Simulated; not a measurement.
## TiO2 (P3_121), a vibration from a frozen displacement

Method: DFT LDA, scalar-relativistic, plane waves, PAW. The runs took a 420 eV cutoff, a Γ-centred 6×6×4 mesh and Gaussian smearing (0.05 eV). No spin polarisation. Energies are free energies at this smearing, counted from the undisturbed cell; pressure is positive in compression.

Zero of the scan (relaxed at this level; this form isn't the usual structure):

```
CELL_PARAMETERS angstrom
5.42535 0.00000 0.00000
-2.71267 4.69849 0.00000
0.00000 0.00000 5.88207
ATOMIC_POSITIONS crystal
Ti 0.45671 0.00000 0.33333
Ti 0.00000 0.45671 0.66667
Ti 0.54329 0.54329 0.00000
O 0.41479 0.28644 0.22588
O 0.71356 0.12835 0.55921
O 0.87165 0.58521 0.89254
O 0.28644 0.41479 0.77412
O 0.12835 0.71356 0.44079
O 0.58521 0.87165 0.10746
```

Every O atom is moved by x along the Cartesian unit vector (0.707, -0.707, 0.000); the cell and all other atoms stay fixed. The cell's volume is 149.94 Å³; the moved atoms weigh 95.994 u together and the others 143.601 u.

```csv
x (Å),ΔE (meV/cell),total force on the moved atoms along the move (eV/Å),pressure (GPa)
-0.1000,330.13,6.5347,0.9686
-0.0750,186.77,4.9331,0.5519
-0.0500,83.59,3.3181,0.2487
-0.0250,21.07,1.6782,0.0636
0.0000,0.00,0.0000,0.0009
0.0250,21.52,-1.7317,0.0651
0.0500,87.17,-3.5338,0.2602
0.0750,198.94,-5.4233,0.5903
0.0875,272.84,-6.4064,0.8071
0.1000,359.21,-7.4174,1.0589
```

What frequency belongs to this motion?

The force constant is k = −dF/dx = 68.199 eV/Å², from the parabola through x = -0.0250, 0 and 0.0250. In every cell the moved atoms swing against the rest, so the mass is μ = m₁m₂/(m₁ + m₂) = 57.534 u, and ν̃ = 521.5 cm⁻¹ × √(|k|/μ) = 568 cm⁻¹. The pattern needn't be a normal mode: ν̃² is then a weighted mean of the squared nonzero frequencies at the zone centre of this cell, taken without macroscopic field, so it lies between the lowest and the highest of them.

How far does the harmonic law reach?

At x = -0.100 Å, kx²/2 = 341.00 meV against the computed 330.13 meV (-3.2 %): the well is still close to harmonic there.

Timing: 10 of the runs behind this (LDA single point; inputs of 9 atoms) took 4.1 to 12 s of wall time each (median 12 s), on 2 threads of AMD EPYC 9R45 (Zen 5) or Intel Xeon 6975P-C (Granite Rapids). Launch command: `dft run input.yaml --threads 2 --pin off --max-ram 5120MiB --backend cpu --events-out ev --progress --plain --runs-dir out`. The hosts were shared, so the times are rough. The program was a development build.
